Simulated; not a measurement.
Given:

As:
Space group Fm-3m (No. 225); a = b = c = 4.171 Å, α = β = γ = 90.00°

```
atom  site  symmetry       x       y       z
----  ----  --------  ------  ------  ------
As      4a      m-3m  0.0000  0.0000  0.0000
```
(The calculation used a cell of 1 atom; values per cell refer to that cell.)

This is the LDA-relaxed structure.

**Question.** All from plane-wave PAW LDA, unless another level is named. Predict the bulk modulus (Birch–Murnaghan fit).

**Answer.** 956 kbar.

**Question.** What about the elastic constants (relaxed ions, GPa)?

**Answer.** C11 = 64.9, C12 = 108, C44 = -2.1.

The cell is a constructed one: a structure type filled with these elements; neither database checked (COD, Materials Project) lists it. It is not the phase usual at ambient conditions (space group No. 166). Symmetry was held in the LDA relaxation. At this level the phase is mechanically unstable. As this level gives no gap, shear constants depend on the k-mesh and smearing (Fermi–Dirac, 0.1 eV here).

Potentials: the earlier of the program's two PAW sets. The files were generated under PBE; for other functionals the program regenerates the frozen cores, and for LDA and PBEsol the local potential too.
